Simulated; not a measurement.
Hf3N4 (space group Fd-3m)

```cif
data_Hf6N8
_chemical_formula_sum 'Hf6 N8'
_space_group_name_H-M_alt 'P 1'
_space_group_IT_number 1
_cell_length_a 6.36701
_cell_length_b 6.36701
_cell_length_c 6.36701
_cell_angle_alpha 60.000
_cell_angle_beta 60.000
_cell_angle_gamma 60.000
loop_
_space_group_symop_operation_xyz
  'x, y, z'
loop_
_atom_site_label
_atom_site_type_symbol
_atom_site_fract_x
_atom_site_fract_y
_atom_site_fract_z
_atom_site_occupancy
Hf1 Hf 0.12500 0.12500 0.62500 1
Hf2 Hf 0.12500 0.62500 0.12500 1
Hf3 Hf 0.12500 0.12500 0.12500 1
Hf4 Hf 0.62500 0.12500 0.12500 1
Hf5 Hf 0.75000 0.75000 0.75000 1
Hf6 Hf 0.50000 0.50000 0.50000 1
N1 N 0.36726 0.36726 0.89821 1
N2 N 0.88274 0.35179 0.88274 1
N3 N 0.36726 0.36726 0.36726 1
N4 N 0.35179 0.88274 0.88274 1
N5 N 0.36726 0.89821 0.36726 1
N6 N 0.88274 0.88274 0.35179 1
N7 N 0.89821 0.36726 0.36726 1
N8 N 0.88274 0.88274 0.88274 1
```

The volume is varied about the relaxed value V₀ at fixed cell shape. The atoms relax within the cell's symmetry.

Level of theory: PBEsol (plane waves to 420 eV, PAW, scalar-relativistic). k mesh 5×5×5 (Γ-centred), Fermi-Dirac smearing 0.05 eV. E stands for the smeared free energy. Stress and pressure are positive under compression. Hf3N4 is run without spin polarisation. Hf3N4 was relaxed with its symmetry unable to fall. Spin-orbit coupling is left out, though Hf is heavy. This structure of Hf3N4 comes from the Materials Project and wasn't matched to a measured cell, so whether it has been observed is unchecked; the measured ambient cells at hand have space group No. 220. ΔE is measured from the relaxed starting cell.

Q: Estimate the ΔE (eV/atom) and P (GPa) for V/V₀ = 0.840, 0.880, 0.920, 0.960, 1.040, 1.080, 1.120, 1.160.

A: 
```tsv
V/V₀	ΔE (eV/atom)	P (GPa)
0.840	0.3162	56.1
0.880	0.1649	37.5
0.920	0.0681	22.4
0.960	0.0159	10.1
1.040	0.0139	-8.2
1.080	0.0520	-15.0
1.120	0.1101	-20.5
1.160	0.1844	-25.0
```

(A scan under strain: stresses follow from slopes of the energy per volume, elastic moduli from its curvatures.)
